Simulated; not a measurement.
CaO:
```
CELL_PARAMETERS angstrom
      3.88698     0.00000     0.00000
     -1.94349     3.36622     0.00000
      0.00000     0.00000    31.00000
ATOMIC_POSITIONS crystal
  Ca 0.33333 0.66667 0.46149
  O  0.66667 0.33333 0.46292
  O  0.33333 0.66667 0.53708
  Ca 0.66667 0.33333 0.53851
```
The layer is periodic in x and y and isolated along z.

Relaxed with PBE. Independent particles, no excitons; A = (ω/c) L ε₂ for a thin sheet at normal incidence, 0.1 eV broadening.

Question: Tabulate the absorbance from plane-wave PAW PBE.

Answer: 

| E (eV) | A xx (%) |
|---|---|
| 0.2 | 0.0 |
| 0.4 | 0.0 |
| 0.6 | 0.0 |
| 0.8 | 0.0 |
| 1.0 | 0.0 |
| 1.2 | 0.0 |
| 1.4 | 0.0 |
| 1.6 | 0.0 |
| 1.8 | 0.0 |
| 2.0 | 0.0 |
| 2.2 | 0.0 |
| 2.4 | 0.0 |
| 2.6 | 0.0 |
| 2.8 | 0.0 |
| 3.0 | 0.0 |
| 3.2 | 0.0 |
| 3.4 | 0.0 |
| 3.6 | 0.6 |
| 3.8 | 1.2 |
| 4.0 | 1.0 |
| 4.2 | 1.0 |
| 4.4 | 1.1 |
| 4.6 | 1.0 |
| 4.8 | 1.0 |
| 5.0 | 1.2 |
| 5.2 | 2.5 |
| 5.4 | 5.4 |
| 5.6 | 4.9 |
| 5.8 | 5.1 |
| 6.0 | 8.1 |
| 6.2 | 6.8 |
| 6.4 | 9.0 |
| 6.6 | 11.8 |
| 6.8 | 10.9 |
| 7.0 | 6.0 |
| 7.2 | 5.5 |
| 7.4 | 6.0 |
| 7.6 | 4.5 |
| 7.8 | 4.5 |
| 8.0 | 4.5 |

Space group P-3m1. The layer was typed in or built on a layer type; whether it exists free-standing was not checked. The PBE relaxation kept the symmetry of its start; whether a distortion lowers the energy is not shown.

Potentials: the later of the program's two PAW sets.
